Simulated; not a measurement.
Starting cell, hypothetical Sb (diamond):

```yaml
crystal:
  lattice:
    - [0.00000, 6.86723, 6.86723]
    - [3.43361, 0.00000, 3.43361]
    - [3.43361, 3.43361, 0.00000]
  atoms:
    - { symbol: Sb, position: [0.37500, 0.75000, 0.75000] }
    - { symbol: Sb, position: [0.87500, 0.75000, 0.75000] }
    - { symbol: Sb, position: [0.25000, 0.50000, 0.50000] }
    - { symbol: Sb, position: [0.75000, 0.50000, 0.50000] }
```

A phonon eigenvector at L = (0.5, 0.0, 0.0) is frozen into this cell: atom i moves by Q times the vector below, so Q is the largest atomic displacement, in Å. The cell is held. It is one choice among 2 degenerate patterns. (q is in reciprocal vectors of the primitive cell; the cell shown is doubled to hold the pattern.)

```
atom       x       y       z
----  ------  ------  ------
Sb1   -0.285   0.520  -0.805
Sb2    0.285  -0.520   0.805
Sb3   -0.285   0.520  -0.805
Sb4    0.285  -0.520   0.805
```

The numbers are results of PBEsol (plane waves to 420 eV, PAW, scalar-relativistic), not measurements. k mesh 6×12×12 (Γ-centred), Fermi-Dirac smearing 0.05 eV. Energies are smeared free energies. With partly filled bands, energies and forces of such displacements shift with the k mesh and the smearing. Sb was placed on the diamond prototype; in this space group it isn't among the measured cells at hand, so it is a hypothetical phase, unless it forms under other conditions; the measured ambient cells at hand have space group No. 166. Sb was relaxed with its symmetry unable to fall. Spin-orbit coupling is left out, though Sb is heavy. ΔE is measured from the undisplaced structure. The last digit holds for this mesh only.

```json
[
 {"Q (Å)": "-0.660", "ΔE (meV/cell)": "44.59"},
 {"Q (Å)": "-0.550", "ΔE (meV/cell)": "withheld"},
 {"Q (Å)": "-0.440", "ΔE (meV/cell)": "-0.88"},
 {"Q (Å)": "-0.330", "ΔE (meV/cell)": "-8.32"},
 {"Q (Å)": "-0.220", "ΔE (meV/cell)": "-7.13"},
 {"Q (Å)": "-0.110", "ΔE (meV/cell)": "-2.37"},
 {"Q (Å)": "0.000", "ΔE (meV/cell)": "0.00"},
 {"Q (Å)": "0.110", "ΔE (meV/cell)": "-2.37"},
 {"Q (Å)": "0.220", "ΔE (meV/cell)": "-7.13"},
 {"Q (Å)": "0.330", "ΔE (meV/cell)": "-8.32"},
 {"Q (Å)": "0.440", "ΔE (meV/cell)": "-0.88"},
 {"Q (Å)": "0.550", "ΔE (meV/cell)": "withheld"},
 {"Q (Å)": "0.660", "ΔE (meV/cell)": "44.59"}
]
```

Question: Fit an even polynomial form (powers 2, 4, 6) to the given rows and predict ΔE at Q = 0.550.

Answer: Least squares on the 11 given rows: ΔE = (-202.0)·Q² + (1280)·Q⁴ + (-1335)·Q⁶, in meV/cell with Q in Å; root-mean-square residual 0.140 meV/cell. At 0.550 the fit gives 19.07 meV/cell; the calculation gives 16.27 meV/cell, so the interpolation is off by 2.80 (+17.2 %). The quadratic term alone would give -61.11 meV/cell: it is negative, as the undisplaced cell is unstable along this move.

(A displaced cell: forces are minus the slopes of the energy, force constants its curvatures, and phonons follow from these.)
